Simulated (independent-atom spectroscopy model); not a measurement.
Simulated ion backscattering from a thin film (Rutherford cross sections with L'Ecuyer screening, mean atomic weights, no energy loss or resonances); ideal resolution, and atoms about as light as the ion give no peak. Conditions: 3 MeV ⁷Li ions, scattering angle 120°.

**Question.** Every element of the compound shows at least one peak. Which elements are present, and in what ratio?

```
energy (keV)  relative intensity
         722                32.4
        1347                20.2
        1763               100.0
        2040                79.4
```

In this model the signal per atom, relative to the largest, is 0.0817 for the peak at 722, 0.255 for the peak at 1347, 0.630 for the peak at 1763, 1.00 for the peak at 2040.

**Answer.** Ca₂MnAlO₅. Assignments: 722 O, 1347 Al, 1763 Ca, 2040 Mn. Intensity over signal per atom gives O 32.4/0.0817 ≈ 400, Al 20.2/0.255 ≈ 79, Ca 100.0/0.630 ≈ 160, Mn 79.4/1.00 ≈ 79, in the ratio 5 : 1 : 2 : 1.
